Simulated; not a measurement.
InAg₂ (cubic Laves (MgCu2 type), Fd-3m) under volume change, PBEsol (plane waves, PAW), scaled uniformly.

| V (Å³/atom) | E − E(relaxed) (meV/atom) | P (GPa) |
|---|---|---|
| 17.663 | [?] | [?] |
| 18.245 | 20.8 | 6.10 |
| 18.827 | [?] | [?] |
| 19.410 | 0.0 | 0.00 |
| 19.992 | 4.3 | -2.28 |
| 20.574 | 16.1 | -4.14 |
| 21.157 | 34.0 | -5.66 |

Q: Fill in the missing entries.

A: 
- 18.827, E − E(relaxed) (meV/atom): 4.9
- 18.827, P (GPa): 2.76
- 17.663, E − E(relaxed) (meV/atom): 50.1
- 17.663, P (GPa): 10.17

Q: What does a third-order Birch–Murnaghan fit give for V₀, B₀ and B′?

A: V₀ = 19.41 Å³/atom, B₀ = 83.3 GPa, B′ = 5.5.

The cell is a constructed one: a structure type filled with these elements; neither database checked (COD, Materials Project) lists it. Its standing as an ambient phase is unchecked. The cell was relaxed with PBEsol under the symmetry of its start. At this level the phase is dynamically unstable (imaginary phonons). The run is not spin-polarised.

Potentials: the earlier of the program's two PAW sets. The files were generated under PBE; for other functionals the program regenerates the frozen cores, and for LDA and PBEsol the local potential too.
